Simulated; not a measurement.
SrO in space group P6_3/mmc (No. 194; Sr on 2d, O on 2c) under volume change, plane-wave PAW PBEsol, shape and atoms relaxed at each volume.

| V (Å³/atom) | E − E(relaxed) (meV/atom) | P (GPa) | gap on the k-mesh (eV) |
|---|---|---|---|
| 18.060 | 44.8 | 8.74 | 2.92 |
| 18.655 | ? | ? | ? |
| 19.250 | 4.4 | 2.45 | 2.71 |
| 19.846 | 0.0 | 0.00 | 2.61 |
| 20.441 | 4.0 | -2.09 | 2.51 |
| 21.037 | ? | ? | ? |
| 21.632 | 32.4 | -5.37 | 2.33 |

Complete the blanks.


- 21.037, E − E(relaxed) (meV/atom): 15.2
- 21.037, P (GPa): -3.87
- 21.037, gap on the k-mesh (eV): 2.42
- 18.655, E − E(relaxed) (meV/atom): 18.8
- 18.655, P (GPa): 5.34
- 18.655, gap on the k-mesh (eV): 2.81

What does a third-order Birch–Murnaghan fit give for V₀, B₀ and B′?

V₀ = 19.84 Å³/atom, B₀ = 75.3 GPa, B′ = 4.4.

How does the gap respond to pressure near equilibrium?

dE_g/d ln V ≈ -3.3 eV, so dE_g/dP = −(dE_g/d ln V)/B₀ ≈ 43 meV/GPa (for the gap sampled on this mesh).

The first step of the workflow began from a Materials Project structure, measured or hypothetical; the Crystallography Open Database copy checked does not list it. It is not the phase usual at ambient conditions (space group No. 225). Symmetry was held in the PBEsol relaxation; its stability against distortions is not shown here. Scalar-relativistic: spin–orbit coupling is off unless named, which matters more the heavier the elements.

Potentials: the later of the program's two PAW sets.
